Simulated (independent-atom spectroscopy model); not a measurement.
**Microprobe k-ratios of BeAu**

Material: BeAu, density 13.466 g/cm³ (from a cell in the Crystallography Open Database). Simulated microprobe data: single-scattering Monte Carlo (8000 tracks, Dirac elastic cross sections, Joy-Luo stopping), k-ratios against notional pure-element standards, absorption on the way out, no fluorescence or Coster-Kronig feeding. H to Be give no line.

Input settings:

```yaml
task: "epma"
elements: ["Be", "Au"]
counts: [1, 1]
density: 13.466   # g/cm^3
beam_energy: 20.0   # keV
take_off_angle: 40   # deg
```

Beam 20 keV at normal incidence, take-off angle 40°.

| line | mass share (%) | k-ratio | k / mass fraction | escaping fraction | mean depth (nm) |
| --- | --- | --- | --- | --- | --- |
| Au Mα | 95.6 | 0.945 | 0.99 | 0.68 | 220 |

Run: 0.68 s of CPU time on 1 thread of Intel(R) Xeon(R) Processor @ 2.60GHz (shared host), peak memory 0.87 GiB. The time includes the standards where they had not yet been cached.
